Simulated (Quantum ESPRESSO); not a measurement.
## Si3Ge4 (a curve over one atom's position)

A calculation, not a measurement. The program is pw.x of Quantum ESPRESSO 7.5 (plane-wave density functional theory). The cell is made up: 7 atoms on a zincblende/diamond lattice with one site empty, with randomly drawn elements, strain and displacements, not relaxed. PseudoDojo standard norm-conserving files (v0.5 for PBE, v0.4.1 for LDA and PBEsol) set the functional; there is no spin polarisation, spin-orbit coupling or dispersion term, and the masses in the input are unused placeholders. A spin-polarised start on this cell or one of its family kept no moment.

Seven runs move atom 5 (Ge, counted in the order of the input) along z and keep all else fixed.

Input of the run at -0.0274:

```
&control calculation='scf', pseudo_dir='./dojo.nc.sr.pbe.v0_5.standard.upf', outdir='./o', disk_io='low', tprnfor=.true., tstress=.true. /
&system ibrav=0, nat=7, ntyp=2, nbnd=44, ecutwfc=77.98206166, nosym=.true., tot_charge=0,
 occupations='smearing', smearing='fd', degauss=0.0073498644
/
&electrons conv_thr=7.350e-09, electron_maxstep=60, /
ATOMIC_SPECIES
Ge 1.0 Ge.upf
Si 1.0 Si.upf
CELL_PARAMETERS angstrom
5.4586 0.0 0.0
0.0 5.4586 0.0
0.0 0.0 5.4586
ATOMIC_POSITIONS angstrom
Si -0.1051 -0.0153 0.1646
Ge 0.1434 2.7203 2.7515
Si 2.79 0.0722 2.7911
Ge 2.8054 2.8751 -0.0005
Ge 1.4491 1.3575 1.3661
Si 1.4465 4.1409 4.095
Ge 4.1197 4.1284 1.3918
K_POINTS automatic
6 6 6 1 1 1
```

```
shift of atom 5 along z (Å)  free energy less that of the input shown (eV)  Fx on atom 5 (eV/Å)  Fy on atom 5 (eV/Å)  Fz on atom 5 (eV/Å)  pressure (GPa)  iterations
                    -0.1530                                         0.0024                0.115               -0.348                0.714            4.40          10
                    -0.0966                                        -0.0206                0.119               -0.357                0.095            4.45          10
                    -0.0644                                        -0.0178                0.121               -0.366               -0.269            4.51          11
                    -0.0274                                         0.0000                0.122               -0.379               -0.695            4.61          11
                    +0.0487                                         0.0867                0.125               -0.417               -1.586            4.88          11
                    +0.0680                                         0.1195                0.127               -0.428               -1.812            4.96          10
                    +0.1534                                         0.3168                0.131               -0.486               -2.804            5.43          10
```

A cubic fit gives dFz/dz = -11.68 eV/Å² at zero shift. Across the table the free energy follows the integral of the force to within 0.1 meV. A rerun of one of the cells at 1347 eV and a 8 x 8 x 8 mesh moved values by no more than 0.007 eV in energy, 0.02 GPa in stress and 0.006 eV/Å in force.